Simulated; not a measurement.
CaO in space group P4/nmm (No. 129; Ca on 2c, O on 2a) at seven volumes, r²SCAN in a plane-wave PAW code, shape and atoms relaxed at each. One row is withheld.

| V (Å³/atom) | P (GPa) | gap on the k-mesh (eV) |
|---|---|---|
| 12.634 | 4.70 | 4.57 |
| 13.051 | ? | ? |
| 13.467 | 1.15 | 4.40 |
| 13.884 | 0.00 | 4.08 |
| 14.300 | -0.86 | 3.78 |
| 14.717 | -1.49 | 3.50 |
| 15.134 | -1.94 | 3.25 |

Problem. Fit the shown pressures and predict the withheld one.

Solution. P = (3/2)B₀(x^(7/2) − x^(5/2))[1 + (3/4)(B′ − 4)(x − 1)] with x = (V₀/V)^(2/3). Least squares on the six rows gives V₀ = 13.883 Å³/atom, B₀ = 33.4 GPa, B′ = 8.84. At V = 13.051, x = 1.0421 and P = 2.69 GPa. The run itself gave 2.70 GPa.

Problem. Do the same for the gap.

Solution. A parabola in y = ln(V/V₀) gives E_g = 4.09 + (-7.9)y + (-28)y² eV; at y = -0.0618 that is 4.48 eV. The run gave 4.71 eV, so one smooth curve does not hold; the edges may move to other bands or points.

The start of the workflow was typed in or built on a structure type; neither database checked (COD, Materials Project) lists it. It is not the phase usual at ambient conditions (space group No. 225). The r²SCAN relaxation kept the symmetry of its start; its stability against distortions is not shown here. The volume moved by -17 % from the start of the relaxation.

Potentials: the earlier of the program's two PAW sets. The files were generated under PBE; for other functionals the program regenerates the frozen cores, and for LDA and PBEsol the local potential too.
